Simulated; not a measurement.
ZnO, in the lowest among the structures calculated here: P6₃mc (No. 186), hP4, wurtzite type; a = 3.230 Å, b = 3.230 Å, c = 5.215 Å, α = 90.00°, β = 90.00°, γ = 120.00°; Zn 2b (0.667, 0.333, 0.002); O 2b (0.333, 0.667, 0.123). These are PBEsol (plane waves to 420 eV, PAW, scalar-relativistic) values and carry that method's errors. Element references, the lowest calculated here: Zn (P6₃/mmc), O (C2/m, ferromagnetic, forced by one molecule a cell; α-O2 is antiferromagnetic); gases are represented by their molecular solids.

Task: What formation energy of this P6₃mc form of ZnO from the elements does PBEsol give?

Result: -1.47 eV/atom.

Static energies, no anion corrections, no zero-point energy. Values are rounded to 0.01 eV/atom. The compounds carry no spin polarisation.
